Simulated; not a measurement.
EuCuBi:
```
EuCuBi
1.0
    4.60068     0.00000     0.00000
   -2.30034     3.98430     0.00000
    0.00000     0.00000     8.58672
Eu Cu Bi
2 2 2
Direct
  0.00000   0.00000   0.50000
  0.00000   0.00000   0.00000
  0.33333   0.66667   0.75000
  0.66667   0.33333   0.25000
  0.66667   0.33333   0.75000
  0.33333   0.66667   0.25000
```
The run started spin-polarised and ended ferromagnetic.

Relaxed with r²SCAN.

Map the valence electron density (e/Å³), cut off at 2 on the plane through (0.000, 0.000, 0.500) spanned by u = [0, 0, 1] and v = [1, -1, 0] in lattice vectors, from plane-wave PAW r²SCAN.

x is the fraction of u, y of v (the angle between them is 90°; rows are the nearest grid lines); atoms in the plane: Eu at (0.00, 0.00), Eu at (0.50, 0.00), Cu at (0.25, 0.33), Cu at (0.75, 0.67), Bi at (0.25, 0.67), Bi at (0.75, 0.33).
```
y \ x   0.000  0.100  0.175  0.275  0.375  0.450  0.550  0.625  0.725  0.825  0.900   1.00
------  -----  -----  -----  -----  -----  -----  -----  -----  -----  -----  -----  -----
1.00     2.00   1.47  0.076  0.041  0.514   2.00   2.00  0.514  0.041  0.076   1.47   2.00
0.925    2.00  0.608  0.076  0.061  0.252   2.00   2.00  0.246  0.057  0.071  0.602   2.00
0.850   0.281  0.132  0.147  0.179  0.123  0.213  0.197  0.089  0.116  0.097  0.104  0.281
0.775   0.053  0.164  0.546   1.08  0.241  0.083  0.051  0.115  0.585  0.264  0.081  0.053
0.700   0.055  0.272   2.00   2.00  0.502  0.105  0.053  0.218   2.00   2.00  0.113  0.055
0.625   0.054  0.263   2.00   2.00  0.475  0.103  0.053  0.206   2.00   1.70  0.110  0.054
0.550   0.047  0.150  0.481  0.834  0.220  0.074  0.051  0.125  0.460  0.257  0.088  0.047
0.450   0.047  0.088  0.257  0.460  0.125  0.051  0.074  0.220  0.834  0.481  0.150  0.047
0.375   0.054  0.110   1.70   2.00  0.206  0.053  0.103  0.475   2.00   2.00  0.263  0.054
0.300   0.055  0.113   2.00   2.00  0.218  0.053  0.105  0.502   2.00   2.00  0.272  0.055
0.225   0.053  0.081  0.264  0.585  0.115  0.051  0.083  0.241   1.08  0.546  0.164  0.053
0.150   0.281  0.104  0.097  0.116  0.089  0.197  0.213  0.123  0.179  0.147  0.132  0.281
0.0750   2.00  0.602  0.071  0.057  0.246   2.00   2.00  0.252  0.061  0.076  0.608   2.00
0.000    2.00   1.47  0.076  0.041  0.514   2.00   2.00  0.514  0.041  0.076   1.47   2.00
```

The density is the valence pseudo-density with augmentation charge, so density and ELF within about 1 Å of a nucleus are not all-electron values.

Space group P6_3/mmc. The workflow started from a Materials Project entry (that database holds measured and hypothetical structures alike); the Crystallography Open Database copy checked does not list it. With Cu and Bi taken as one species the cell has the higher symmetry P6/mmm, so it may be an ordered model of a mixed-site phase. Whether it is the stable phase at ambient conditions was not checked. The cell was relaxed with r²SCAN under the symmetry of its start; its stability against distortions is not shown here. The final state is ferromagnetic, chosen from 2 collinear starts compared on coarse meshes (ties went to the first, and starts can fall back to one state), not a proven ground state. The 4f shell is in the valence, and the state reached may lie above the lowest one. Other orbital occupations within this spin state were not tried. No Hubbard U is applied. Scalar-relativistic: spin–orbit coupling is off unless named, which matters more the heavier the elements.

Potentials: the later of the program's two PAW sets.
